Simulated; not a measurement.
MgIn₂O₄:
```cif
data_In16Mg8O32
_chemical_formula_sum 'In16 Mg8 O32'
_space_group_name_H-M_alt 'Fd-3m :1'
_space_group_IT_number 227
_space_group_name_Hall 'F 4d 2 3 -1d'
_cell_length_a 8.95085
_cell_length_b 8.95085
_cell_length_c 8.95085
_cell_angle_alpha 90.000
_cell_angle_beta 90.000
_cell_angle_gamma 90.000
loop_
_atom_site_label
_atom_site_type_symbol
_atom_site_symmetry_multiplicity
_atom_site_Wyckoff_symbol
_atom_site_fract_x
_atom_site_fract_y
_atom_site_fract_z
_atom_site_occupancy
In1 In 16 c 0.12500 0.12500 0.12500 1
Mg1 Mg 8 b 0.50000 0.50000 0.50000 1
O1 O 32 e 0.36892 0.36892 0.36892 1
```
(The calculation used a cell of 14 atoms; values per cell refer to that cell.)

Relaxed with PBEsol. DFT-PBEsol with PAW potentials gives a gap of 1.92 eV.

**Question.** What gap does HSE06 give on the same cell (PAW)?

**Answer.** 3.53 eV, 1.61 eV more. The hybrid was solved on a coarser mesh and at special points; the gap given is the minimum over both.

```csv
k,v1 PBEsol,c1 PBEsol,v1 HSE06,c1 HSE06
Γ,0.00,1.92,0.00,3.53
X,-0.11,5.08,?,?
L,-0.07,4.27,?,?
W,-0.26,5.26,?,?
K,-0.10,5.04,?,?
```

**Question.** Top valence (v1) and lowest conduction level (c1) in eV from each method's valence maximum (which need not be a listed point): supply the withheld HSE06 values.

**Answer.** 
- K, v1 HSE06: -0.10
- K, c1 HSE06: 6.82
- L, v1 HSE06: -0.07
- L, c1 HSE06: 5.97
- X, v1 HSE06: -0.12
- X, c1 HSE06: 6.84
- W, v1 HSE06: -0.26
- W, c1 HSE06: 7.06

Cost on shared cores: the PBEsol run (SCF on a 6×6×6 mesh, then bands and DOS) very roughly 2.5 core-minutes, the HSE06 run (SCF on 3×3×3, then a few points) around 7 core-minutes (rough); the tasks are unlike.

The cell is a constructed one: a structure type filled with these elements; the Crystallography Open Database copy checked does not list it. Whether it is the stable phase at ambient conditions was not checked. The cell was relaxed with PBEsol under the symmetry of its start; its stability against distortions is not shown here. Spin–orbit coupling is left out wherever it is not named.

Potentials: the earlier of the program's two PAW sets. The files were generated under PBE; for other functionals the program regenerates the frozen cores, and for LDA and PBEsol the local potential too.
